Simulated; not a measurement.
# ZnInP: balancing the decomposition

Level of theory: DFT PBE, scalar-relativistic, plane waves, PAW. All cells share a 420 eV cutoff and Γ-centred k meshes spaced at most about 0.3 Å⁻¹ (about 0.25 or finer for metals, 2π included). No spin polarisation.

Energies over the elements count from the elements' standard structures at the same level, with no fitted energy shifts. The references include black phosphorus.

All energies are static (0 K, no zero-point motion). The reference form of P is held partly by dispersion forces, which this level lacks.

A trial structure of ZnInP (reached from: LuCoC type (P4/mmm); relaxed: space group P4/mmm (No. 123), a = 3.878 Å, c = 4.791 Å) has a formation energy of 0.226 eV/atom. At its composition the lowest mixture among the elements and 6 reference phases computed alike (others may be missing) consists of these:

```
           phase             source  ΔE_f (eV/atom)
      In (solid)            element          -0.002
     InP (F-43m)  Materials Project          -0.245
Zn3P2 (P4_2/nmc)  Materials Project          -0.208
```

The lowest database cell of In (-0.002) lies slightly below the reference, hence the non-zero entry.

Task: Write the balanced decomposition and find its energy per atom, per formula unit and per mole of formula units.

Result: Balancing Zn, In and P gives 3 ZnInP → 2 In + InP + Zn3P2. The left side holds 9 atoms, and the products take 2/9 (In), 2/9 (InP) and 5/9 (Zn3P2) of them. The mixture therefore lies at 2/9 × (-0.002) + 2/9 × (-0.245) + 5/9 × (-0.208) = -0.170 eV/atom. The reaction energy is -0.170 − (0.226) = -0.396 eV/atom. Times 3 atoms that is -1.188 eV per ZnInP, and times 96.485 it is -115 kJ per mole of ZnInP. Decomposition is downhill, so the trial structure is unstable against this mixture.
